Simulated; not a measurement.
How far is this Li2Ca3Ru from the hull?

The calculation used DFT PBE, scalar-relativistic, plane waves, PAW. Settings: cutoff 420 eV, Γ-centred meshes spaced at most about 0.3 Å⁻¹, and about 0.25 Å⁻¹ or finer for metals (2π included), Gaussian smearing. Spin is collinear in cells that carry moments; the others ran without spin or lost their moments.

Formation energies are uncorrected and refer to the elements' standard structures at the same level.

Temperature and zero-point effects are left out. Another magnetic order may lie lower.

The competitors are the elements and 3 reference phases of this chemical system (from databases or known types: Li2Ca, Li3Ca, LiCa3), relaxed at the same level; other known phases may be missing.

The candidate was reached from: random cell.

```yaml
crystal:
  lattice:
    - [6.47306, 0.00000, 0.00000]
    - [-3.23653, 5.60583, 0.00000]
    - [0.00000, 0.00000, 5.94348]
  atoms:
    - { symbol: Li, position: [0.33333, 0.66667, 0.00000] }
    - { symbol: Li, position: [0.66667, 0.33333, 0.00000] }
    - { symbol: Ca, position: [0.50000, 0.00000, 0.50000] }
    - { symbol: Ca, position: [0.00000, 0.50000, 0.50000] }
    - { symbol: Ca, position: [0.50000, 0.50000, 0.50000] }
    - { symbol: Ru, position: [0.00000, 0.00000, 0.50000] }
```

Question: Where does it stand against these competitors?

Answer: Not stable. Its formation energy is 0.848 eV/atom. The lowest competing mixture at this composition is this:

| phase | space group | source | share of atoms | ΔE_f (eV/atom) |
| --- | --- | --- | --- | --- |
| Ca | - | element | 0.3333 | 0.000 |
| Ru | - | element | 0.1667 | 0.000 |
| Li2Ca | P6_3/mmc (No. 194) | Materials Project | 0.5000 | -0.020 |

The mixture lies at -0.010 eV/atom, and the candidate lies 0.86 eV/atom above it. The candidate matches no cell in the subsets of the Crystallography Open Database and the Materials Project at hand. A phase this far over the hull is unlikely to be made. 
